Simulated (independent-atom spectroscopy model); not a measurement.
**SnPbF₄: microprobe k-ratios**

Material: SnPbF₄, density 6.309 g/cm³ (from a DFT-relaxed cell). Simulated microprobe data: single-scattering Monte Carlo (8000 tracks, Dirac elastic cross sections, Joy-Luo stopping), k-ratios against notional pure-element standards, absorption on the way out, no fluorescence or Coster-Kronig feeding. H to Be give no line. Absorption of lines under 1 keV comes from tables that are poor there, so their k-ratios are uncertain by tens of per cent; lines near an edge of the matrix are ill-defined too.

Beam 15 keV at normal incidence, take-off angle 52.5°.

```
 line  mass share (%)  k-ratio  k / mass fraction  escaping fraction  mean depth (nm)
Sn Lα            29.5    0.261               0.88               0.82              260
Pb Mα            51.6    0.456               0.88               0.82              280
 F Kα            18.9   0.0861               0.46               0.27              310
```

Run: 0.62 s of CPU time on 1 thread of Intel(R) Xeon(R) Processor @ 2.60GHz (shared host), peak memory 0.87 GiB. The time includes the standards where they had not yet been cached.
